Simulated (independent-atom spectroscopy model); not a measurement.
## Angle-resolved photoemission from 1.1 nm GaP on Si

Simulated: angle-resolved photoelectron peak ratio of a uniform film on a substrate, with effective attenuation lengths from TPP-2M inelastic mean free paths (nominal band gaps) corrected for elastic scattering by the single-scattering albedo, Dirac-Hartree-Slater cross sections, magic-angle geometry in the dipole approximation. Angles are from the surface normal. Film GaP (3.66 g/cm³) on Si (2.33 g/cm³), photon energy 1486.7 eV, peaks Ga 2p3/2 (film) and Si 2s (substrate).

Attenuation lengths: 0.897 nm for the film peak in the film, 2.56 nm for the substrate peak in the film and 2.75 nm in the substrate.

The ratio is R = R∞·[1 − exp(−d/(L_f cos θ))]/exp(−d/(L_s cos θ)), with L_f and L_s the first two lengths and R∞ = 3.186 the ratio of the bulk signals, which holds the third.

| emission angle (°) | film/substrate ratio |
| --- | --- |
| 0 | 3.46 |
| 10 | 3.51 |
| 20 | 3.67 |
| 30 | 3.96 |
| 40 | 4.45 |
| 45 | 4.81 |
| 50 | 5.29 |
| 55 | 5.94 |
